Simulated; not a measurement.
MgF2:
```cif
data_F4Mg2
_chemical_formula_sum 'Mg2 F4'
_space_group_name_H-M_alt 'P42/mnm'
_space_group_IT_number 136
_space_group_name_Hall '-P 4n 2n'
_cell_length_a 4.64029
_cell_length_b 4.64029
_cell_length_c 3.05494
_cell_angle_alpha 90.000
_cell_angle_beta 90.000
_cell_angle_gamma 90.000
loop_
_atom_site_label
_atom_site_type_symbol
_atom_site_symmetry_multiplicity
_atom_site_Wyckoff_symbol
_atom_site_fract_x
_atom_site_fract_y
_atom_site_fract_z
_atom_site_occupancy
Mg1 Mg 2 a 0.00000 0.00000 0.00000 1
F1 F 4 f 0.30342 0.30342 0.00000 1
```

Relaxed at zero pressure with HSE06 in a plane-wave PAW code.

Q: The volume is raised by 9 % and shape and atoms relax at that volume. What pressure results, and how do the axes share the change?

A: -7.0 GPa; a 3.4 %, b 3.4 %, c 2.0 %; the energy rises by 23 meV/atom.

Q: The gap sampled on the k-mesh is 9.40 eV before. And after?

A: 8.82 eV.

Q: Give the new structure.

A: 
Space group P4₂/mnm (No. 136); a = b = 4.796 Å, c = 3.117 Å, α = β = γ = 90.00°

```json
[
 {"atom": "Mg", "site": "2a", "symmetry": "m.mm", "x": "0.0000", "y": "0.0000", "z": "0.0000"},
 {"atom": "F", "site": "4f", "symmetry": "m.2m", "x": "0.3060", "y": "0.3060", "z": "0.0000"}
]
```

The phase is kept; no other phase was compared at this pressure.

Space group P4_2/mnm (rutile). The cell was relaxed with HSE06 under the symmetry of its start.

Potentials: the later of the program's two PAW sets.
